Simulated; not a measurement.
## Calculated with an electronic-structure code: BaCd₂Ge₂, vacancy hop by nudged elastic band

The input file (plane waves):

```yaml
crystal:
  lattice:
    - [0.0, 9.504858, 4.1e-07]
    - [9.504858, 0.0, 4.1e-07]
    - [2.37621475, 2.37621475, -5.8110078]
  atoms:
    - { symbol: Ge, position: [0.192067, 0.19196822, 0.22963849] }
    - { symbol: Ge, position: [0.30615517, 0.3035629, 0.77762705] }
    - { symbol: Cd, position: [0.3735633, 0.12474228, 0.50453613] }
    - { symbol: Cd, position: [0.12431777, 0.37448486, 0.50081515] }
    - { symbol: Ba, position: [-0.00036657, -0.00137494, 0.00362375] }
    - { symbol: Ge, position: [0.19332037, 0.69526448, 0.22903366] }
    - { symbol: Ge, position: [0.30713328, 0.80410917, 0.7791768] }
    - { symbol: Cd, position: [0.37738199, 0.62639888, 0.49120387] }
    - { symbol: Cd, position: [0.12514213, 0.87428251, 0.50319047] }
    - { symbol: Ba, position: [0.0011185, 0.50070525, -0.00031144] }
    - { symbol: Ge, position: [0.69415773, 0.19260545, 0.22778615] }
    - { symbol: Ge, position: [0.80785142, 0.30479851, 0.776486] }
    - { symbol: Cd, position: [0.62724596, 0.37079409, 0.5012146] }
    - { symbol: Ba, position: [0.49986283, 0.00082025, 0.00065233] }
    - { symbol: Ge, position: [0.69559304, 0.69719687, 0.22057641] }
    - { symbol: Ge, position: [0.8070989, 0.80838925, 0.77467503] }
    - { symbol: Cd, position: [0.87535626, 0.62194401, 0.49855754] }
    - { symbol: Cd, position: [0.62247066, 0.88037271, 0.49034849] }
    - { symbol: Ba, position: [0.4996714, 0.49703463, 0.00156575] }
kpoints:
  mp_grid: { grid: [2, 2, 3] }
magnetization:
  spin_polarized: false
scf:
  occupations: { method: cold, width: 0.15 }
hamiltonian:
  pseudopotentials: { kind: paw }
  xc: pbe
basis:
  ecutwfc: 420
neb:
  images: 5
  relax_end_points: true
  climbing: true
  f_tol: 0.1
  max_iterations: 40
  order_check: false
  final_atoms:
    - { symbol: Ge, position: [0.192067, 0.19196822, 0.22963849] }
    - { symbol: Ge, position: [0.30615517, 0.3035629, 0.77762705] }
    - { symbol: Cd, position: [0.3735633, 0.12474228, 0.50453613] }
    - { symbol: Cd, position: [0.12431777, 0.37448486, 0.50081515] }
    - { symbol: Ba, position: [-0.00036657, -0.00137494, 0.00362375] }
    - { symbol: Ge, position: [0.19332037, 0.69526448, 0.22903366] }
    - { symbol: Ge, position: [0.30713328, 0.80410917, 0.7791768] }
    - { symbol: Cd, position: [0.37738199, 0.62639888, 0.49120387] }
    - { symbol: Cd, position: [-0.12099273, 1.12970976, 0.49668278] }
    - { symbol: Ba, position: [0.0011185, 0.50070525, -0.00031144] }
    - { symbol: Ge, position: [0.69415773, 0.19260545, 0.22778615] }
    - { symbol: Ge, position: [0.80785142, 0.30479851, 0.776486] }
    - { symbol: Cd, position: [0.62724596, 0.37079409, 0.5012146] }
    - { symbol: Ba, position: [0.49986283, 0.00082025, 0.00065233] }
    - { symbol: Ge, position: [0.69559304, 0.69719687, 0.22057641] }
    - { symbol: Ge, position: [0.8070989, 0.80838925, 0.77467503] }
    - { symbol: Cd, position: [0.87535626, 0.62194401, 0.49855754] }
    - { symbol: Cd, position: [0.62247066, 0.88037271, 0.49034849] }
    - { symbol: Ba, position: [0.4996714, 0.49703463, 0.00156575] }
```

Run with:

```bash
dft run input.yaml --threads 4 --pin off --max-ram 8192MiB --backend cpu --events-out ev --progress --plain --runs-dir out
```

Origin of the cell: a database entry, scaled a little.

The cell is 2×2×1 cells of BaCd2Ge2 with one Cd taken out; atom 9 (Cd) hops into the empty site, 3.37 Å away before the end points are relaxed. All atoms were shaken by about 0.02 Å first.

Output (shortened):

```
Warning: neb: disabling space-group detection — the band's intermediate images generally break the endpoint symmetry, so no spatial operation reduces the k-mesh or symmetrises the density, ex […]
Pseudopotentials: kind: paw
Pseudopotential: Ge, paw, valence charge 14, recommended cutoff 420 eV (normal), Ge.paw
Pseudopotential: Cd, paw, valence charge 20, recommended cutoff 420 eV (normal), Cd.paw
Pseudopotential: Ba, paw, valence charge 10, recommended cutoff 420 eV (normal), Ba.paw
Functional definition: PBE
  exchange = pbe_x(kappa = kappa, mu = beta*pi^2/3)
  correlation = pbe_c(beta = beta)
parallel-image band execution: 4 concurrent image workers
NEB image 0
Crystal: 19 atoms, lattice volume = 524.980 Å³
Basis set: ecut = 420 eV, 10271 PW (Γ), exchange–correlation on 128×128×90 points (8 copies of the dense FFT grid, shifted against one another)
[… 9 lines left out …]
Initial density: superposition of atomic densities (neutral atoms: chi_scale 0, normalization atom), corrected by the library's trained network
Functional: x = pbe(κ = 0.804, μ = 0.219515), c = pbe(β = 0.066725)
SCF iter   1: F=—  HF=-115945.998093 eV  Δρ=1.99e-3  dr2=1.17e-1
SCF iter   2: F=—  HF=-115945.985451 eV  S|Δr|=    0.00e0  Δρ=1.26e-3  dr2=2.13e-2  defer=2
SCF iter   3: F=—  HF=-115945.980854 eV  S|Δr|=    0.00e0  Δρ=5.32e-4  dr2=2.94e-3  defer=2
[… 2 lines left out …]
SCF iter   6: F=—  HF=-115945.980024 eV  S|Δr|=    0.00e0  Δρ=1.41e-5  dr2=1.00e-6  defer=2
SCF iter   7: F=—  HF=-115945.980025 eV  S|Δr|=    0.00e0  Δρ=6.15e-6  dr2=2.25e-7
SCF iter   8: F=-115945.980025 eV  HF=-115945.980025 eV  S|Δr|=    0.00e0  Δρ=1.42e-6  dr2=1.26e-8
NEB iter   1: max|band force component| = 2.443e0 eV/Å  barrier→ = 1.8322 eV  barrier← = 1.8321 eV  Δτ_max = 0.2000 Å  (62 SCF iters)
NEB iter   2: max|band force component| = 5.875e-1 eV/Å  barrier→ = 0.9225 eV  barrier← = 0.9225 eV  Δτ_max = 0.0879 Å  (38 SCF iters)
NEB iter   3: max|band force component| = 1.867e-1 eV/Å  barrier→ = 0.8066 eV  barrier← = 0.8065 eV  CI = image 3  Δτ_max = 0.0533 Å  (34 SCF iters)
NEB iter   4: max|band force component| = 3.087e-2 eV/Å  barrier→ = 0.7849 eV  barrier← = 0.7848 eV  CI = image 3  Δτ_max = 0.0000 Å  (32 SCF iters)
--- NEB band (7 images, 4 band iterations, 166 SCF iterations, 56 more in tests of the images' electronic states and relaxations of end points) ---
  forward barrier  = 0.784859 eV
  backward barrier = 0.784813 eV
  lagrangian_above_aufbau_ev (what the smearing adds, to first order; not taken off the barriers): saddle image -0.023535 eV, end points -0.013658 and -0.013608 eV
  climbing image's point = of an order that was not read
  energies are F+E_penalty+E_count in eV, relative to image 0
  image     s (Å)  Δ vs image 0  max|band force component| (eV/Å)
      0    0.0000      0.000000                                 —
      1    0.5921      0.166102                          2.251e-2
      2    1.1841      0.571441                          3.087e-2
  *   3    1.7760      0.784859                          2.257e-2
      4    2.3681      0.571463                          3.037e-2
      5    2.9603      0.165953                          2.230e-2
      6    3.5526      0.000047                                 —
```

The converged band:

```
image  path over all atoms (Å)  ΔF (eV)   Cd x     y  z (Å)
    0                     0.00    0.000   9.53  2.35  -2.91
    1                     0.59    0.166   9.87  2.01  -2.91
    2                     1.18    0.571  10.27  1.61  -2.91
    3                     1.78    0.785  10.69  1.19  -2.91
    4                     2.37    0.571  11.11  0.77  -2.91
    5                     2.96    0.166  11.51  0.37  -2.91
    6                     3.55    0.000  11.85  0.04  -2.91
```

Highest image (3), forces in eV/Å:

```xyz
19
Lattice="0.000 9.505 0.000 9.505 0.000 0.000 2.376 2.376 -5.811" Properties=species:S:1:pos:R:3:forces:R:3 pbc="T T T" image=3
Ge    2.518    2.523   -1.132    0.010    0.011   -0.007
Ge    4.753    4.759   -4.406   -0.005   -0.005    0.017
Cd    2.299    4.764   -2.858    0.003    0.004   -0.002
Cd    4.759    2.305   -2.859    0.004    0.003   -0.001
Ba   -0.001    0.004   -0.002    0.002    0.002   -0.005
Ge    7.218    2.387   -1.275    0.022   -0.003    0.006
Ge    9.497    4.666   -4.540    0.003   -0.022   -0.007
Cd    7.218    4.665   -2.908   -0.021    0.021    0.000
Cd   10.692    1.193   -2.908   -0.002   -0.002    0.005
Ba    4.751    0.004   -0.002    0.000    0.000    0.000
Ge    2.382    7.223   -1.275   -0.003    0.023    0.006
Ge    4.661    9.502   -4.540   -0.022    0.003   -0.007
Cd    4.660    7.224   -2.908    0.021   -0.021    0.000
Ba   -0.001    4.756   -0.002    0.000    0.000    0.000
Ge    7.125    7.131   -1.410    0.005    0.005   -0.017
Ge    9.361    9.366   -4.684   -0.011   -0.010    0.007
Cd    7.120    9.584   -2.957   -0.003   -0.003    0.002
Cd    9.579    7.125   -2.957   -0.003   -0.003    0.002
Ba    4.751    4.756   -0.002    0.000    0.000    0.000
```

Barrier of this path: 0.78 eV forwards, 0.78 eV backwards, after 4 band iterations.

Caveats: the k mesh is coarse if the cell is a metal; a small cell with a neutral vacancy and no spin, whose shape can make like sites unlike; the cell is held at a rescaled volume, and strain moves barriers; the hop was drawn among near neighbours and need not be the easiest path; few images and a loose tolerance, and neither the top nor the ends were tested for their order.

Time: 5.5 min on 4 threads of Intel(R) Xeon(R) 6975P-C (Granite Rapids) (shared host), peak memory 4.6 GiB, from the program's own first density.
